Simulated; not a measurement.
A generated cell, not matched to a known phase here, of Sn5Ge3: Amm2 (No. 38), oS16; a = 4.4130 Å, b = 8.8079 Å, c = 12.5455 Å, α = 90.00°, β = 90.00°, γ = 90.00°; Ge 4e (0.500, 0.240, 0.121); Sn 2a (0.000, 0.000, 0.375); Sn 2a (0.000, 0.000, 0.883); Sn 4d (0.000, 0.250, 0.241); Sn 2b (0.500, 0.500, 0.009); Ge 2b (0.500, 0.500, 0.508). All values below come from r2SCAN (plane waves to 500 eV, PAW, scalar-relativistic). Element references, the lowest calculated here: Sn (Fd-3m), Ge (Fd-3m).

Question: What formation energy of this Amm2 form of Sn5Ge3 from the elements does r2SCAN give?

Answer: 0.06 eV/atom.

Question: How does this cell stand against the other phases calculated?

Answer: It lies 0.06 eV/atom above their hull: Sn5Ge3 → 3 Ge + 5 Sn (Ge Fd-3m, Sn Fd-3m) releases that much. A lower structure of this composition may exist.

This is the hull of the energies calculated here, no anion corrections; phases that were not calculated are missing from it. Values are rounded to 0.01 eV/atom. Not shown to be the ambient phase of their composition (a lower form may be missing, and a cell relaxed within its start's symmetry can be a saddle point): Sn5Ge3 (Amm2). Spin-orbit coupling is missing from these energies, which matters for elements this heavy. The compounds carry no spin polarisation.
